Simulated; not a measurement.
Relaxed Mg2Ge (anti-fluorite):

```
CELL_PARAMETERS angstrom
      0.00000     3.21062     3.21062
      3.21062     0.00000     3.21062
      3.21062     3.21062     0.00000
ATOMIC_POSITIONS crystal
  Ge 0.00000 0.00000 0.00000
  Mg 0.25000 0.25000 0.25000
  Mg 0.75000 0.75000 0.75000
```

Scan: atom 3 (Mg, nearest neighbour Ge at 2.780 Å; its periodic images, 4.5 Å or more away, move with it) is displaced along Cartesian z, direction (0.000, 0.000, 1.000) in Cartesian axes, by s. The other atoms stay.

Computed with PBE (plane waves to 420 eV, PAW, scalar-relativistic). k mesh 7×7×7 (Γ-centred), Fermi-Dirac smearing 0.05 eV. E stands for the smeared free energy. As the smearing reaches across the gap at some points, energies and forces of such displacements shift with the k mesh and the smearing. Mg2Ge was relaxed with its symmetry unable to fall. The zero of ΔE is the undisplaced structure. The last digit holds for this mesh only.

```tsv
s (Å)	ΔE (meV/cell)
-0.560	640.9
-0.448	withheld
-0.336	223.2
-0.224	98.4
-0.112	24.5
0.000	0.0
0.112	24.5
0.224	98.4
0.336	223.2
0.448	withheld
0.560	640.9
```

Problem. Fit an even polynomial form (powers 2, 4) to the given rows and predict ΔE at s = -0.448.

Solution. Least squares on the 9 given rows: ΔE = (1941)·s² + (326.7)·s⁴, in meV/cell with s in Å; root-mean-square residual 0.11 meV/cell. At -0.448 the fit gives 402.7 meV/cell; the calculation gives 402.3 meV/cell, so the interpolation is off by 0.4 (+0.1 %). The quadratic term alone would give 389.6 meV/cell.

(A displaced cell: forces are minus the slopes of the energy, force constants its curvatures, and phonons follow from these.)
